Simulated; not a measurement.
**Sn3SbS4: settings compared**

Launch command:

```bash
dft run input.yaml --threads 1 --pin off --max-ram 2560MiB --backend cpu --events-out ev --progress --plain --runs-dir out
```

Input:

```yaml
crystal:
  lattice:
    - [0.0, 5.8933, 0.0]
    - [5.8933, 0.0, 0.0]
    - [2.94665, 2.94665, -5.8933]
  atoms:
    - { symbol: Sb, position: [0.0, 0.0, 0.0] }
    - { symbol: S, position: [0.375, 0.375, 0.75] }
    - { symbol: S, position: [0.625, 0.125, 0.25] }
    - { symbol: S, position: [0.875, 0.875, 0.75] }
    - { symbol: S, position: [0.125, 0.625, 0.25] }
    - { symbol: Sn, position: [0.75, 0.25, 0.5] }
    - { symbol: Sn, position: [0.25, 0.75, 0.5] }
    - { symbol: Sn, position: [0.5, 0.5, 0.0] }
  symmetry: { tolerance: 0.0003 }
kpoints:
  mp_grid: { grid: [4, 4, 4], shift: [0, 0, 0] }
magnetization:
  spin_polarized: false
scf:
  occupations: { method: fermi_dirac, width: 0.0356 }
hamiltonian:
  pseudopotentials: { kind: paw }
  xc: pbe
basis:
  ecutwfc: 420
output:
  forces: true
  stress: true
  eigenvalues: true
```

Origin of the cell: a known structure type with other elements, at an estimated volume, so it need not be a known compound.

Output of this run (shortened):

```
Pseudopotentials: kind: paw
Pseudopotential: Sb, paw, valence charge 15, recommended cutoff 420 eV (normal), Sb.paw
Pseudopotential: S, paw, valence charge 6, recommended cutoff 420 eV (normal), S.paw
Pseudopotential: Sn, paw, valence charge 14, recommended cutoff 420 eV (normal), Sn.paw
Functional definition: PBE
  exchange = pbe_x(kappa = kappa, mu = beta*pi^2/3)
  correlation = pbe_c(beta = beta)
Crystal: 8 atoms, lattice volume = 204.680 Å³
Basis set: ecut = 420 eV, 3931 PW (Γ), exchange–correlation on 80×80×100 points (8 copies of the dense FFT grid, shifted against one another)
Bands: 49, of which v1, the nominal top of the filled ones, is band 41 counted from 1 (40 counted from 0)
Symmetry: 8 space group operations
Space group: I-42m (ITA 121), of the structure as read, at distance tolerance 1.8e-3 Å
[… 7 lines left out …]
Initial density: superposition of atomic densities (neutral atoms: chi_scale 0, normalization atom), corrected by the library's trained network
Functional: x = pbe(κ = 0.804, μ = 0.219515), c = pbe(β = 0.066725)
SCF iter   1: F=—  HF=-28163.001638 eV  Δρ=2.43e-3  dr2=1.52e-2  defer=1
SCF iter   2: F=—  HF=-28162.995826 eV  Δρ=1.64e-3  dr2=4.96e-3  defer=13
SCF iter   3: F=—  HF=-28162.995550 eV  Δρ=4.32e-4  dr2=6.47e-4  defer=13
SCF iter   4: F=—  HF=-28162.995416 eV  Δρ=2.20e-4  dr2=1.54e-4  defer=13
SCF iter   5: F=—  HF=-28162.995422 eV  Δρ=5.93e-5  dr2=1.70e-5  defer=13
SCF iter   6: F=—  HF=-28162.995583 eV  Δρ=2.94e-5  dr2=3.61e-6  defer=13
SCF iter   7: F=—  HF=-28162.995584 eV  Δρ=8.44e-6  dr2=3.35e-7  defer=13
SCF iter   8: F=-28162.995584 eV  HF=-28162.995584 eV  Δρ=3.19e-6  dr2=5.25e-8
SCF 1 converged in 8 iterations: F = -28162.995584 eV  dr2 = 5.25e-8
SCF converged after 8 iterations
Free energy (F): -28162.995584 eV
Harris-Foulkes:  -28162.995584 eV  (|F-HF|=1.71e-9)
Internal energy: -28162.986584 eV  (E = F + TS)
E sigma→0 (E₀):  -28162.991084 eV
Entropy (-TS):   -0.009001 eV (-1.125 meV/atom)
Fermi energy:    8.698248 eV
--- Per-component energies (eV) ---
  E_band       = -528.930164
  E_kinetic    = 1207.675661
  E_local      = -5519.261175  (includes V_loc(G=0)·N_el)
  E_nonlocal   = 381.989690
  E_hartree    = 2853.188485
  E_xc         = -1683.631395
  E_vxc        = -744.517152  (∫ρ·V_xc dr)
  E_paw        = -19374.463651  (= ΣΔE_a)
  E_vpaw       = -1561.193281  (= ΣTr[D̂ρ^β])
  E_aug_tail   = 0.000004  (compensation charges beyond the density's cutoff)
  E_ewald      = -6028.484203
  E_smearing   = -0.009001  (= −TS)
  Σ components = -28162.995584   (vs F -28162.995584, Δ=0.00e0)
--- Forces (eV/Å), atoms counted from 1 ---
  atom   1  Sb    -0.000000    -0.000000     0.000000
  atom   2  S     -0.123434    -0.123434    -0.147156
  atom   3  S     -0.123434     0.123434     0.147156
  atom   4  S      0.123434     0.123434    -0.147156
  atom   5  S      0.123434    -0.123434     0.147156
  atom   6  Sn    -0.000000     0.000000     0.000000
  atom   7  Sn    -0.000000     0.000000     0.000000
  atom   8  Sn    -0.000000     0.000000     0.000000
  max |Σ_I F_I| component: 4.86e-17 eV/Å
--- Stress (GPa, compression-positive) ---
       16.863880       0.000000       0.000000
        0.000000      16.863880       0.000000
        0.000000       0.000000      16.621174
  P = ⅓ Tr σ = 16.7830 GPa (167.830 kbar)
```

The same input was run again with these changes:

1. `basis.ecutwfc` 420 → "350 eV"; `basis.ecutrho_ratio` default → 8
2. `scf.occupations.width` 0.0356 → 0.2; `basis.ecutwfc` 420 → "700 eV"; `hamiltonian.xc` pbe → lda
3. `magnetization` { spin_polarized: false } → { spin_polarized: true } (starts: random); typed moments: Sb1 0.5, S2 2, S3 -1, S4 -4, S5 0.5, Sn6 -4, Sn7 1, Sn8 2
4. `scf.n_extra_bands` default → 0; `scf.occupations` { method: fermi_dirac, width: 0.0356 } → { method: fermi_dirac, width: 0.3 }; `scf.max_iter` default → 100

```csv
run,end,SCF iterations,P (GPa),max force component (eV/Å),moment (μB),ΔE(σ→0) (meV/atom)
base,converged,8,16.78,0.147,–,0
1,converged,8,16.82,0.149,–,3.30
2,converged,8,12.03,0.096,–,–
3,converged,16,16.78,0.147,0.00,0.00
4,input refused,0,–,–,–,–
```

Energies are compared only where functional, datasets, charge and starting cell are the same.

Not properties of the system: run 1 (too coarse or loose: `basis.ecutwfc` = "350 eV"), run 2 (too coarse or loose: `scf.occupations.width` = 0.2).

Caveats of the base run: no moments, though an odd count or open d shells may carry them; no spin-orbit coupling, though heavy elements are present.

Run 1: the cutoff lies below the datasets' advice.
Run 2: wide smearing.
Run 3: a starting moment was lost.

The base run ran for 7.2 s on 1 thread of Intel(R) Xeon(R) 6975P-C (Granite Rapids), with other jobs on the host, peak memory 0.47 GiB, from the program's own first density.
